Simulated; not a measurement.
# Screening candidate structures of SnBi5O2

The calculation used DFT PBE, scalar-relativistic, plane waves, PAW. The screen uses 420 eV, coarse Γ-centred meshes (up to 0.6 Å⁻¹ on the start cell), Gaussian smearing of 0.2 eV, tolerances of 0.08 eV/Å and 0.8 GPa and 16 steps at most, with the symmetry of each start kept. No spin polarisation. Energies are free energies per atom, good to about 0.1 eV/atom between metallic cells, end volumes are rough, and groups of ends are read at 0.1 Å.

The candidates are structure types from databases with the species swapped, cells proposed by chemical analogy and random cells on Wyckoff sites, with guessed sizes.

| # | made from | sites | V start (Å³/atom) |
| --- | --- | --- | --- |
| 1 | random sites (F-43m) | Sn 4b; Bi 16e, 4a; O 4c, 4d | 28.2 |
| 2 | random sites (P6mm) | Sn 1a; Bi 2b, 3c; O 1a, 1a | 28.8 |
| 3 | random sites (P4/mmm) | Sn 1d; Bi 4k, 1c; O 2f | 24.4 |
| 4 | proposed by analogy (P4mm) | Sn 1a; Bi 1b, 1a, 1a, 1b, 1b; O 2c | 24.0 |
| 5 | Al5CuW2 cell (P4/mmm) | Sn 1b; Bi 4i, 1c; O 1a, 1d | 23.7 |
| 6 | random sites (P6mm) | Sn 1a; Bi 2b, 2b, 1a; O 2b | 26.8 |
| 7 | random sites (P6/mmm) | Sn 1b; Bi 4h, 1a; O 2c | 29.2 |
| 8 | random sites (P-6m2) | Sn 1a; Bi 2g, 1d, 1f, 1e; O 2h | 26.1 |
| 9 | random sites (P6/mmm) | Sn 1b; Bi 4h, 1a; O 2d | 30.7 |
| 10 | random sites (P4mm) | Sn 1b; Bi 4f, 1a; O 2c | 29.3 |
| 11 | random sites (R-3m) | Sn 3b; Bi 9d, 6c; O 6c | 25.3 |
| 12 | random sites (P-3m1) | Sn 1b; Bi 3e, 2d; O 2d | 26.4 |
| 13 | random sites (P4/mmm) | Sn 1b; Bi 4o, 1a; O 1c, 1d | 30.4 |
| 14 | random sites (I4/mmm) | Sn 2a; Bi 8i, 2b; O 4c | 27.9 |
| 15 | random sites (F-43m) | Sn 4a; Bi 16e, 4d; O 4c, 4b | 28.2 |
| 16 | random sites (P6/mmm) | Sn 1b; Bi 2c, 3g; O 2d | 25.7 |
| 17 | proposed by analogy (P-3m1) | Sn 1a; Bi 2d, 2d, 1b; O 2d | 24.0 |
| 18 | random sites (P6mm) | Sn 1a; Bi 2b, 3c; O 2b | 30.3 |
| 19 | random sites (P4mm) | Sn 1b; Bi 4e, 1a; O 2c | 24.9 |
| 20 | random sites (P-62m) | Sn 1b; Bi 3f, 2c; O 2e | 25.8 |
| 21 | random sites (R-3m) | Sn 3a; Bi 9d, 6c; O 6c | 30.8 |
| 22 | proposed by analogy (P4mm) | Sn 1a; Bi 1a, 1b, 1a, 1b, 1b; O 2c | 24.0 |
| 23 | random sites (P4/mmm) | Sn 1c; Bi 4l, 1b; O 1a, 1d | 26.3 |

Task: What does the screen give?

Result: The lowest end has space group P4mm (No. 99) and 25.3 Å³/atom; only candidate 4 reaches it. The lowest start before relaxing, candidate 4, is that one. 2 other ends lie within 0.1 eV/atom of it, so the top isn't resolved yet.

```
 #  E start (eV/atom)  E end (eV/atom)  end group  V end (Å³/atom)       finished  same end as
 4               0.05             0.00       P4mm             25.3            yes            -
17               0.12             0.07      P-3m1             25.4            yes            -
22               0.11             0.08       P4mm             24.9            yes            -
21               1.54             0.30       R-3m             27.1  stopped early            -
12               4.04             0.32      P-3m1             30.7            yes            -
 6               4.11             0.33       P6mm             26.1  stopped early            -
 9               1.40             0.38     P6/mmm             26.6            yes            -
 7               2.14             0.41     P6/mmm             26.8            yes            -
18               2.78             0.42       P6mm             34.7            yes            -
10               5.44             0.54       P4mm             32.4            yes            -
20               5.39             0.60      P-62m             51.0            yes            -
 8               1.37             0.60      P-6m2             29.1  stopped early            -
15               1.56             0.67      F-43m             34.4            yes            -
23               5.89             0.73     P4/mmm             35.9            yes            -
 5               0.76             0.73     P4/mmm             25.2            yes            -
16               6.20             0.76     P6/mmm             35.9            yes            -
11               3.39             0.83       R-3m             47.6            yes            -
14               5.17             0.87     I4/mmm             38.4            yes            -
 2               5.42             0.92       P6mm             29.7  stopped early            -
19               4.90             1.10       P4mm             30.9  stopped early            -
13               6.78             1.20     P4/mmm             38.2            yes            -
 3               3.02             1.37     P4/mmm             35.5            yes            -
 1               4.04             1.64      F-43m             56.0            yes            -
```

Energies count from the lowest end; groups are read at 0.1 Å. Cells stopped early, at the step cap or the time limit, are upper bounds. Ends are matched loosely, so a merged end can be a slightly distorted copy, and ends listed apart can be strained forms of one structure.

These runs have no spin–orbit coupling, which can matter for Bi. The runs shown took about 14 CPU minutes on AMD EPYC 9R45 96-Core Processor (Zen 5), a shared host. Some candidate types were left out of the draw beforehand, so a known form may be missing.
